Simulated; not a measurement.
SrGa$_{2}$:
Space group P6/mmm (No. 191); a = 4.3681 Å, b = 4.3681 Å, c = 4.7824 Å, α = 90.00°, β = 90.00°, γ = 120.00°

```csv
atom,site,symmetry,x,y,z
Sr,1a,6/mmm,0.0000,0.0000,0.0000
Ga,2d,-6m2,0.3333,0.6667,0.5000
```

Relaxed at zero pressure with the unnamed program at the PBE level (PAW).

The volume is raised by 6 % and shape and atoms relax at that volume. What pressure results, and how do the axes share the change?

-2.1 GPa; a 1.5 %, b 1.5 %, c 2.9 %; the energy rises by 11 meV/atom.

Give the new structure.


Space group P6/mmm (No. 191); a = b = 4.434 Å, c = 4.921 Å, α = β = 90.00°, γ = 120.00°

```csv
atom,site,symmetry,x,y,z
Sr,1a,6/mmm,0.0000,0.0000,0.0000
Ga,2d,-6m2,0.3333,0.6667,0.5000
```

The phase is kept; no other phase was compared at this pressure.

The workflow started from a Materials Project entry (that database holds measured and hypothetical structures alike); the Crystallography Open Database copy checked does not list it. Its standing as an ambient phase is unchecked. Symmetry was held in the PBE relaxation; of distortions, only those at the zone centre were tested. Axis ratios of metals converge slowly with the k-mesh, so a and c are less sure than the volume.

Potentials: the later of the program's two PAW sets.
